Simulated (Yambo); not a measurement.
Yambo run on HgZnTe₂ (space group P-4m2, No. 115). The wavefunctions are PBE (stringent potentials; Quantum ESPRESSO, PseudoDojo norm-conserving, 107 Ry, without SOC) ones on a 2×2×2 mesh (44 occupied bands); a = 4.434 Å, b = 4.434 Å, c = 6.307 Å, α = 90.00°, β = 90.00°, γ = 90.00°.

Yambo input:

```
rim_cut
gw0
dyson
el_el_corr
HF_and_locXC
ppa
em1d
RandQpts= 1000000
RandGvec= 1 Ry
EXXRLvcs= 106.6 Ry
VXCRLvcs= 426.4 Ry
Chimod= "HARTREE"
% BndsRnXp
 17 | 208 |
%
NGsBlkXp= 12 Ry
% LongDrXp
 1.0 | 1.0 | 1.0 |
%
PPAPntXp= 27.2114 eV
% GbndRnge
 1 | 208 |
%
GTermKind= "BG"
DysSolver= "n"
ExtendOut
% QPkrange
 1 | 1 | 44 | 45 |
%
```

k points by index: 1 = Γ.

Table of the .qp output:

```
#    K-point    Band    Eo [eV]    E [eV]    E-Eo [eV]    Vxc [eV]    Vnlxc [eV]    Sc|Eo [eV]    Sc|E [eV]    dSc/dw|Eo [eV]    Re(Z)    Im(Z)
#
    1    44    0.000000    -0.384202    -0.384202    -15.12302    -17.31671    1.716117    1.809482    -6.611358    0.804527    -0.001226
    1    45    0.151001    0.383795    0.232794    -13.18879    -9.059986    -3.842300    -3.896009    -6.275768    0.812590    -0.001188
```
(The two width columns are left out.) Convergence of these settings isn't established.

Geometry relaxed with PBEsol.

The structure is a Materials Project entry; no match was found in the copy of COD used, and its stability was not checked.
